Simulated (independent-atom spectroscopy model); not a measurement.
Calculated for a thin film: kinematic factor at the mean atomic weight, Rutherford cross section in the laboratory frame with L'Ecuyer screening, area = atoms × cross section. Energy loss, isotope splitting and nuclear resonances are left out, resolution is ideal, and atoms about as light as the ion give no peak. Conditions: 2 MeV ⁴He ions, scattering angle 160°.

Q: Which composition gives this spectrum?

```csv
energy (keV),relative intensity
742,7.3
1011,22.1
1786,100.0
```

In this model the signal per atom, relative to the largest, is 0.0183 for the peak at 742, 0.0368 for the peak at 1011, 1.00 for the peak at 1786.

A. BaNa₂O₂
B. Ba₂Na₆O₃
C. BaNa₆O₄
D. BaNa₄O₃

A: C. Assignments: 742 O, 1011 Na, 1786 Ba. Intensity over signal per atom gives O 7.3/0.0183 ≈ 400, Na 22.1/0.0368 ≈ 600, Ba 100.0/1.00 ≈ 100, in the ratio 4 : 6 : 1.
